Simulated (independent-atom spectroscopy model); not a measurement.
# Photoelectron survey of SrMg₂

Material: SrMg₂, density 2.379 g/cm³ (from a cell in the Crystallography Open Database). Simulated without chemical shifts from Dirac-Slater cross sections, dipole angular factors and TPP-2M paths; analyser transmission is flat. The TPP-2M gap parameter is set to 0, which shortens the paths if the solid is an insulator. Listed are full shells bound by more than 14 eV, with kinetic energy above 150 eV and area above 1 % of the strongest (a doublet is listed only if both partners pass the cuts on binding and kinetic energy, and then whole if its stronger partner passes 1 %); Auger lines and the 2s levels of N, O and F are left out, and shallow levels are bands in real solids.

Input settings:

```yaml
task: "xps"
elements: ["Sr", "Mg"]
counts: [1, 2]
density: 2.379   # g/cm^3
photon_energy: 1486.7   # eV
source_analyser_angle: 45   # deg
valence_electrons: 6
tpp_gap_parameter: 0.0   # eV
```

Conditions: photon energy 1486.7 eV, 45° between source and analyser.

| binding energy (eV) | assignment | relative intensity |
| --- | --- | --- |
| 20.1 | Sr 4p3/2 | 10.9 |
| 21.6 | Sr 4p1/2 | 5.7 |
| 38.9 | Sr 4s | 5.8 |
| 49.3 | Mg 2p | 15.7 |
| 88.6 | Mg 2s | 22.4 |
| 134.2 | Sr 3d5/2 | 64.1 |
| 136.0 | Sr 3d3/2 | 43.9 |
| 270.0 | Sr 3p3/2 | 81.1 |
| 280.3 | Sr 3p1/2 | 41.7 |
| 358.7 | Sr 3s | 31.1 |
| 1303.0 | Mg 1s | 100.0 |
